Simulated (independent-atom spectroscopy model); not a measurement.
**Angle-resolved photoemission from 7.7 nm Al₂O₃ on Si**

Simulated: angle-resolved photoelectron peak ratio of a uniform film on a substrate, with effective attenuation lengths from TPP-2M inelastic mean free paths (nominal band gaps) corrected for elastic scattering by the single-scattering albedo, Dirac-Hartree-Slater cross sections, magic-angle geometry in the dipole approximation. Angles are from the surface normal. Film Al₂O₃ (3.74 g/cm³) on Si (2.33 g/cm³), photon energy 5414.7 eV, peaks Al 1s (film) and Si 1s (substrate).

Attenuation lengths: 7.08 nm for the film peak in the film, 6.63 nm for the substrate peak in the film and 6.42 nm in the substrate.

The ratio is R = R∞·[1 − exp(−d/(L_f cos θ))]/exp(−d/(L_s cos θ)), with L_f and L_s the first two lengths and R∞ = 0.7405 the ratio of the bulk signals, which holds the third.

```csv
emission angle (°),film/substrate ratio
0,1.57
10,1.61
20,1.75
30,2.02
40,2.56
45,3.01
50,3.68
55,4.77
```
